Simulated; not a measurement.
SiNi₂ in space group P6_3/mmc (No. 194; Si on 2d, Ni on 2c, Ni on 2a) is relaxed with PBEsol (plane waves, PAW). What lattice parameters of the conventional cell result?

a = 3.868 Å, c = 4.917 Å.

Is it a metal or does it have a gap at this level?

No gap at this level.

The workflow started from a Materials Project entry (that database holds measured and hypothetical structures alike); the Crystallography Open Database files this formula in space group No. 194, but the cells were not matched. Its standing as an ambient phase is unchecked. Symmetry was held in the PBEsol relaxation; of distortions, only those at the zone centre were tested. The run is not spin-polarised.

Potentials: the later of the program's two PAW sets.
